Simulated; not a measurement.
## GePt: what a change does to the field gradients

Base: an entry of the Crystallography Open Database (COD), its atoms then relaxed with PBE in this cell.

```
CELL_PARAMETERS angstrom
5.73200 0.00000 0.00000
0.00000 3.70100 0.00000
0.00000 0.00000 6.08800
ATOMIC_POSITIONS crystal
Ge 0.81677 0.75000 0.58789
Ge 0.18323 0.25000 0.41211
Ge 0.68323 0.25000 0.08789
Ge 0.31677 0.75000 0.91211
Pt 0.99807 0.75000 0.19023
Pt 0.00193 0.25000 0.80977
Pt 0.50193 0.25000 0.69023
Pt 0.49807 0.75000 0.30977
```

Sites (sets of like atoms) are named by element and the number of their first atom in this list.

Level of theory: DFT, PBE, plane waves and PAW, scalar-relativistic, 420 eV cutoff, Γ-centred 8×13×8 k-points, Fermi–Dirac smearing 0.05 eV.

Gradients in 10²¹ V/m²:

```csv
site,atoms,V_zz base,η base,V_zz variant,η variant
Ge,"1, 2, 3, 4",-6.65,1.00,6.32,0.99
Pt,"5, 6, 7, 8",4.45,0.28,-4.39,0.82
```

Question: Which change was made?
A. z compressed by 2 %, ions relaxed
B. z stretched by 3 %, ions relaxed
C. volume scaled by 1.06, ions relaxed
D. volume scaled by 0.98, ions relaxed

Answer: A. The largest change is on Pt, whose values along the first run's principal axes go from -2.85, -1.60, 4.45 to -4.31, 0.31, 3.99, with a new V_zz of -4.39 along another axis. On Ge, Pt the largest principal value lies along another axis in the second run, so the two V_zz can't be compared directly.

The run finds no gap above 0.1 eV (a metal, or nearly one), so the gradients can move by 10 % or more with the k-mesh. Spin–orbit coupling is left out, which by the program's warning shifts gradients at and beside heavy atoms such as Pt by some per cent, and by up to a factor of two.
For the base: At this cell the PBE pressure is 7 GPa, so with PBE the cell would grow if it were relaxed.
For the variant: At this changed cell the PBE pressure is 11 GPa.

Run times: 5 timed runs behind this (inputs of 8 atoms) needed 2.1 to 3.1 min of wall time each (median 2.6 min), on one thread of Intel Xeon 6975P-C (Granite Rapids). Launch command: `dft run input.yaml --threads 1 --pin off --max-ram 3072MiB --backend cpu --events-out ev --progress --plain --runs-dir out`. The hosts were shared with other jobs. The program was a development build.
